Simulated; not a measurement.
AlO2: structures and their energies

6 relaxations of AlO2 ended in 5 distinct structures. Calculation: PBEsol (plane waves to 420 eV, PAW, scalar-relativistic).

| # | space group | Pearson | type | E − E(lowest) (eV/atom) | V (Å³/atom) | gap (eV, no SOC) | coordination | runs ending here | spin order |
|---|---|---|---|---|---|---|---|---|---|
| 1 | Pbcn | oP12 | – | 0.00 | 8.85 | 0.00 | – | 2 | non-magnetic |
| 2 | I4₁/amd | tI12 | anatase type | 0.04 | 9.96 | 0.00 | Al 6, O 3 | 1 | ferromagnetic |
| 3 | P4₂/nmc | tP6 | – | 0.16 | 8.58 | 0.00 | – | 1 | non-magnetic |
| 4 | P6₂22 | hP9 | – | 0.28 | 16.47 | 0.00 | – | 1 | non-magnetic |
| 5 | R32 | hR9 | – | 0.31 | 20.25 | 0.14 | – | 1 | ferromagnetic |

Coordination numbers (neighbours up to the widest gap in distance over summed covalent radii, below 1.35; n+m marks a second, longer set; metal–metal contacts left out). Pbcn, oP12, non-magnetic is the lowest of the structures calculated here.

Space group Pbcn (No. 60); a = 4.6914 Å, b = 4.5303 Å, c = 4.9989 Å, α = β = γ = 90.00°

| atom | site | symmetry | x | y | z |
|---|---|---|---|---|---|
| Al | 4c | .2. | 0.0000 | 0.3467 | 0.2500 |
| O | 8d | 1 | 0.2686 | 0.1228 | 0.0712 |

Each run could gain symmetry but not lose that of its start, so entries can be saddle points. All of these are generated cells (placed on structure types, drawn at random, substituted or restacked) that were not matched to a known phase here. Each structure is listed in the lowest spin state found for it. The real structure of this composition may not be among these, and whether this composition forms is not checked here. Energies are at zero temperature and pressure, without zero-point motion. Spin states reached: non-magnetic, ferromagnetic; non-magnetic ones ran without spin or lost their moments; spin orders were not searched systematically. Gaps of cells over 8 atoms come from the SCF mesh and high-symmetry points alone.
